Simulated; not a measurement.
BaClF:
```cif
data_Ba2Cl2F2
_chemical_formula_sum 'Cl2 F2 Ba2'
_space_group_name_H-M_alt 'P4/nmm :1'
_space_group_IT_number 129
_space_group_name_Hall 'P 4ab 2ab -1ab'
_cell_length_a 4.43154
_cell_length_b 4.43154
_cell_length_c 7.32673
_cell_angle_alpha 90.000
_cell_angle_beta 90.000
_cell_angle_gamma 90.000
loop_
_space_group_symop_operation_xyz
  'x, y, z'
  '-y+1/2, x+1/2, z'
  '-x, -y, z'
  'y+1/2, -x+1/2, z'
  'x+1/2, -y+1/2, -z'
  '-y, -x, -z'
  '-x+1/2, y+1/2, -z'
  'y, x, -z'
  '-x+1/2, -y+1/2, -z'
  'y, -x, -z'
  'x+1/2, y+1/2, -z'
  '-y, x, -z'
  '-x, y, z'
  'y+1/2, x+1/2, z'
  'x, -y, z'
  '-y+1/2, -x+1/2, z'
loop_
_atom_site_label
_atom_site_type_symbol
_atom_site_symmetry_multiplicity
_atom_site_Wyckoff_symbol
_atom_site_fract_x
_atom_site_fract_y
_atom_site_fract_z
_atom_site_occupancy
Cl1 Cl 2 c 0.00000 0.50000 0.35315 1
F1 F 2 a 0.00000 0.00000 0.00000 1
Ba1 Ba 2 c 0.50000 0.00000 0.20420 1
```

This is the PBE-relaxed structure.

Task: All from the unnamed program at the PBE level (PAW), unless another level is named. Estimate the hole effective mass.

Result: 0.76, 4.1, 4.1 mₑ (principal values).

Task: Predict the electron effective mass.

Result: 0.49, 0.49, 0.96 mₑ (principal values).

Task: Predict the band gap.

Result: 5.44 eV (direct).

Task: Give the weight of the conduction-edge state by species (Voronoi cells).

Result: Ba 47 %, Cl 36 %, F 18 %.

Task: What about the weight of the valence-edge state by species (Voronoi cells)?

Result: Cl 84 %, F 13 %, Ba 3 %.

Task: And the valence-band maximum?

Result: at Γ.

The workflow started from an entry of the Crystallography Open Database (COD). Its standing as an ambient phase is unchecked. The PBE relaxation kept the symmetry of its start; whether a distortion lowers the energy is not shown. Scalar-relativistic: spin–orbit coupling is off unless named, which matters more the heavier the elements.

Potentials: the later of the program's two PAW sets.
